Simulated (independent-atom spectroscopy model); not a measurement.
## X-ray reflectivity of TaN / MoSe₂ / Ni / ZnO / MgO

Model calculation of the specular X-ray reflectivity by Parratt recursion with Névot-Croce roughness and Henke factors; no beam divergence or background; θ is the grazing angle of incidence, not 2θ. Photon energy 8047.8 eV; layers from the top.

```
layer  density (g/cm³)  thickness (nm)  roughness of its top (nm)
  TaN            12.97              36                       0.46
MoSe₂             6.62            9.14                        0.7
   Ni             8.79            8.25                       0.67
  ZnO              5.2            1.67                       0.34
  MgO             3.58       substrate                        0.2
```

(θ (°), log₁₀ R): (0.070, -0.01), (0.090, -0.01), (0.110, -0.02), (0.130, -0.02), (0.150, -0.02), (0.170, -0.03), (0.190, -0.03), (0.210, -0.03), (0.230, -0.04), (0.250, -0.04), (0.270, -0.05), (0.290, -0.05), (0.310, -0.06), (0.330, -0.07), (0.350, -0.08), (0.370, -0.09), (0.390, -0.11), (0.410, -0.13), (0.430, -0.17), (0.450, -0.27), (0.470, -0.50), (0.490, -0.64), (0.510, -0.91), (0.530, -1.00), (0.550, -1.07), (0.570, -1.18), (0.590, -1.54), (0.610, -1.39), (0.630, -1.32), (0.650, -1.64), (0.670, -1.85), (0.690, -1.75), (0.710, -1.75), (0.730, -1.75), (0.750, -1.91), (0.770, -2.37), (0.790, -2.13), (0.810, -1.83), (0.830, -1.96), (0.850, -2.57)

The reflectivity stays below one half from 0.47° on. Away from its ends the grid shows 3 minima deeper than 0.02 in log₁₀ R, and log₁₀ R is -2.6 at 0.85°.
